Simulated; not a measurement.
A generator proposed this cell of TaH₅.

```yaml
crystal:
  lattice:
    - [3.62634, -2.08537, 0.00000]
    - [3.62634, 2.08537, 0.00000]
    - [-2.55408, 0.00000, 3.57336]
  atoms:
    - { symbol: Ta, position: [0.00871, 0.00871, 0.02415] }
    - { symbol: H, position: [0.75249, 0.75249, 0.24719] }
    - { symbol: H, position: [0.37595, 0.37595, 0.12125] }
    - { symbol: H, position: [0.88980, 0.37023, 0.62219] }
    - { symbol: H, position: [0.37023, 0.88980, 0.62219] }
    - { symbol: H, position: [0.35283, 0.35283, 0.61304] }
```

Theory: DFT PBE, scalar-relativistic, plane waves, PAW. Plane waves to 420 eV, a k mesh through Γ of 6×6×6 on the computed 6-atom cell and Gaussian smearing (0.10 eV); no spin polarisation.

The zero of energy is the elements' standard structures at the same level (H₂ as a molecule); no fitted shifts are applied.

**Question.** What does a single point on this coarse mesh give?

**Answer.** The pressure is -33.5 GPa (the mean over three directions, positive in compression), the largest force is 1.50 eV/Å, and the energy is +1.03 eV/atom against the elements. The shortest distance is 1.92 Å.

**Question.** How much does it gain on relaxing, and where does it end?

**Answer.** Relaxing gains about 0.79 eV/atom (the start's value is from the coarse mesh, so the gain is rough) in 30 ionic steps and ends at +0.24 eV/atom on the finer mesh. The symmetry stays Cm (No. 8). The volume per atom shrinks by 34.3 %, from 9.0 to 5.9 Å³. The shortest distance goes from 1.92 Å (H–H) to 1.71 Å (H–H). Conventional cell: a = 6.171 Å, b = 3.488 Å, c = 4.039 Å, β = 125.3°. Ta has 1 H at 1.72 Å, 2 H at 1.84 Å, 5 H at 1.96–1.99 Å and 3 H at 2.13–2.16 Å; H on a site of symmetry m is surrounded by 2 Ta at 1.99 Å, 12 H at 2.08–2.30 Å and 1 Ta at 2.16 Å; H on a second site of symmetry m is surrounded by 1 Ta at 1.96 Å, 12 H at 1.97–2.34 Å and 2 Ta at 2.13 Å; 2 more sites not described.

The last run used a 14×14×12 mesh (in the run's order of axes) for its 6-atom cell and Gaussian smearing of 0.10 eV. Spin–orbit coupling, which can matter for Ta, is left out. With hydrogen, zero-point motion can shift formation energies by some tens of meV/atom. The relaxation can't lower the symmetry of the start. A structure relaxed within its symmetry needn't be a true minimum.

Wall time of the runs with 6 atoms in the input, where recorded: PBE single point, 8 s; PBE cell relaxation (2 runs), 3.7 to 8.3 min each. They ran on one thread of Intel Xeon at 2.5 GHz (Skylake/Cascade Lake). Launch command: `dft run input.yaml --threads 1 --pin off --max-ram 2560MiB --backend cpu --events-out ev --progress --plain --runs-dir out`. This isn't a like-for-like benchmark. The hosts were shared with other jobs. The program was a development build.
